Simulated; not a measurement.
NiC2N2:
```xyz
5
Lattice="3.3693 -3.4155 0.0000 3.3693 3.4155 0.0000 0.0000 0.0000 26.0000" Properties=species:S:1:pos:R:3 pbc="T T F"
Ni     3.3693    -3.4101    13.0000
C      4.6119     2.1192    13.0000
N      5.4217     1.2936    13.0000
C      2.1267     2.1192    13.0000
N      1.3169     1.2936    13.0000
```
Free-standing layer in the xy plane with vacuum along z and no interaction between images.

Relaxed with r²SCAN+D4. 

Question: HSE06 on this cell (PAW) gives a gap of 4.66 eV. What does r²SCAN+D4 give?

Answer: 2.44 eV.

Cost on shared cores: the r²SCAN+D4 run (SCF on a 8×8×1 mesh, then bands and DOS) around 5 core-minutes (rough), the HSE06 run (SCF on 4×4×1, then a few points) very roughly 10 core-minutes; the tasks are unlike.

Space group Amm2. The layer was typed in or built on a layer type; whether it exists free-standing was not checked. It is flat by the symmetry kept. The cell was relaxed with r²SCAN+D4 under the symmetry of its start; whether a distortion lowers the energy is not shown. The workflow began spin-polarised and lost its moments. The cell computed holds one magnetic atom, so no antiferromagnetic order was within reach.

Potentials: the later of the program's two PAW sets.

The program is a plane-wave DFT code.
